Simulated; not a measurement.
Ba2ZnN2 (space group I4/mmm)

```xyz
5
Lattice="-2.0871 2.0871 6.4539 2.0871 -2.0871 6.4539 2.0871 2.0871 -6.4539" Properties=species:S:1:pos:R:3 pbc="T T T"
Ba     0.0000     0.0000     8.4624
Ba     0.0000     0.0000     4.4454
Zn     0.0000     0.0000     0.0000
N      0.0000     0.0000    11.0895
N      0.0000     0.0000     1.8183
```

Grid over V/V₀ and (c/a)/(c/a)₀, subscript 0 meaning the relaxed cell; the conventional c axis lies along z; no internal relaxation.

Method: r2SCAN (plane waves to 500 eV, PAW, scalar-relativistic). k mesh 11×11×11 (Γ-centred), Fermi-Dirac smearing 0.05 eV. E stands for the smeared free energy. Compression counts positive. As the atoms are clamped, bonds stretch with the cell, which overstates energies and stresses. Ba2ZnN2 was relaxed with its symmetry unable to fall. ΔE is measured from the relaxed starting cell.

ΔE (meV/atom), with V/V₀ across and (c/a)/(c/a)₀ down:

```csv
(c/a)/(c/a)₀ \ V/V₀,0.920,0.960,1.000,1.040,1.080
0.920,143.9,90.1,58.7,45.6,47.3
0.960,69.3,31.0,13.2,12.1,24.4
1.000,35.7,8.3,0.0,7.2,26.9
1.040,33.3,13.0,10.9,23.4,47.8
1.080,54.6,38.5,39.9,55.4,82.2
```

P (GPa), with V/V₀ across and (c/a)/(c/a)₀ down:

```csv
(c/a)/(c/a)₀ \ V/V₀,0.920,0.960,1.000,1.040,1.080
0.920,11.9,7.4,3.9,0.9,-1.5
0.960,8.9,4.9,1.6,-1.1,-3.2
1.000,6.8,3.1,0.0,-2.5,-4.5
1.040,5.5,1.9,-1.0,-3.4,-5.2
1.080,4.7,1.2,-1.6,-3.8,-5.6
```

Summary:

```
Item                                                                                                                                  Value
--------------------------------------------------------------------------------------  ---------------------------------------------------
Modulus against c/a change at fixed volume, (3/4V)·∂²E/∂(ln c/a)² (fit, atoms clamped)      80 GPa, an upper bound as the atoms could relax
Lowest place on the grid                                                                  V/V₀ = 1.000, (c/a)/(c/a)₀ = 1.000 (0.0 meV/atom)
Highest place on the grid                                                               V/V₀ = 0.920, (c/a)/(c/a)₀ = 0.920 (143.9 meV/atom)
```

(A scan under strain: stresses follow from slopes of the energy per volume, elastic moduli from its curvatures.)
